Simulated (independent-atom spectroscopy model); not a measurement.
# Electron backscattering and penetration of SrIn₂

Material: SrIn₂, density 5.892 g/cm³ (from a DFT-relaxed cell). Monte Carlo simulation with 6000 electron tracks, free-atom Dirac elastic cross sections and the Joy-Luo stopping power; no straggling, secondaries or channelling.

Input settings:

```yaml
task: "sem"
elements: ["Sr", "In"]
counts: [1, 2]
density: 5.892   # g/cm^3
beam_energy: [3, 20, 30]   # keV
tilt: 45   # deg
```

Beam tilt 45° from the normal.

| beam (keV) | backscatter coefficient | mean exit energy / beam energy | depth holding 99 % of tracks (nm) | median deposition depth (nm) | radius holding 90 % of exits (nm) |
| --- | --- | --- | --- | --- | --- |
| 3 | 0.46 | 0.73 | 81 | 21 | 45 |
| 20 | 0.48 | 0.78 | 1600 | 430 | 860 |
| 30 | 0.50 | 0.78 | 3000 | 830 | 1700 |

Run: 1.7 s of CPU time on 1 thread of Intel(R) Xeon(R) Processor @ 2.60GHz (shared host), peak memory 0.87 GiB.
